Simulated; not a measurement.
Pm (simple cubic, Pm-3m) at seven volumes, DFT-r²SCAN with PAW potentials, scaled uniformly. One row is withheld.

```tsv
V (Å³/atom)	P (GPa)
31.590	?
32.631	1.64
33.673	0.76
34.714	0.00
35.756	-0.66
36.797	-1.21
37.838	-1.69
```

Problem. Fit the shown pressures and predict the withheld one.

Solution. P = (3/2)B₀(x^(7/2) − x^(5/2))[1 + (3/4)(B′ − 4)(x − 1)] with x = (V₀/V)^(2/3). Least squares on the six rows gives V₀ = 34.711 Å³/atom, B₀ = 23.4 GPa, B′ = 4.12. At V = 31.590, x = 1.0648 and P = 2.68 GPa. The run itself gave 2.69 GPa.

The cell is a constructed one: a structure type filled with these elements; neither database checked (COD, Materials Project) lists it. It is not the phase usual at ambient conditions (space group No. 194). The cell was relaxed with r²SCAN under the symmetry of its start; whether a distortion lowers the energy is not shown. The final state is ferromagnetic, the only order run, not a proven ground state. The cell computed holds one magnetic atom, so no antiferromagnetic order was within reach. Caveat: open 4f shells can settle in a state that is not the lowest. Other orbital occupations within this spin state were not tried. No Hubbard U is applied. Scalar-relativistic: spin–orbit coupling is off unless named, which matters more the heavier the elements.

Potentials: the later of the program's two PAW sets.
